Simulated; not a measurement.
Starting cell, WSi2 (MoSi2 type, space group I4/mmm):

```
CELL_PARAMETERS angstrom
     -1.61458     1.61458     3.93362
      1.61458    -1.61458     3.93362
      1.61458     1.61458    -3.93362
ATOMIC_POSITIONS crystal
  W  0.00000 0.00000 0.00000
  Si 0.33458 0.33458 0.00000
  Si 0.66542 0.66542 0.00000
```

In each cell atom 1 (W, nearest neighbour Si at 2.628 Å; its periodic images, 3.23 Å or more away, move with it) moves by s·(0.000, 0.000, 1.000) (along Cartesian z), the rest being held.

Method: PBE (plane waves to 420 eV, PAW, scalar-relativistic). k mesh 16×16×16 (Γ-centred), Fermi-Dirac smearing 0.05 eV. E stands for the smeared free energy. Left out: 4 of 11 points, with atoms too close for the PAW data. With partly filled bands, energies and forces of such displacements shift with the k mesh and the smearing. Spin-orbit coupling is left out, though W is heavy. WSi2 is run without spin polarisation. WSi2 was relaxed with its symmetry unable to fall. The zero of ΔE is the undisplaced structure.

Successive frames, forces in eV/Å:

```
frame         ΔE (eV/cell)                 F on W1                F on Si2                F on Si3
------------  ------------  ----------------------  ----------------------  ----------------------
s = 0.158 Å          0.176  (0.000, 0.000, -2.266)   (0.000, 0.000, 1.247)   (0.000, 0.000, 1.019)
s = 0.000 Å          0.000   (0.000, 0.000, 0.000)  (0.000, 0.000, -0.008)   (0.000, 0.000, 0.008)
s = -0.158 Å         0.176   (0.000, 0.000, 2.266)  (0.000, 0.000, -1.019)  (0.000, 0.000, -1.247)
```

Question: What are the energy and the forces in the next frame, s = -0.316 Å?

Answer: ΔE (eV/cell) = 0.738.

```json
[
 {"atom": "W1", "Fx": "0.000", "Fy": "0.000", "Fz": "4.961"},
 {"atom": "Si2", "Fx": "0.000", "Fy": "0.000", "Fz": "-1.904"},
 {"atom": "Si3", "Fx": "0.000", "Fy": "0.000", "Fz": "-3.057"}
]
```

(A displaced cell: forces are minus the slopes of the energy, force constants its curvatures, and phonons follow from these.)
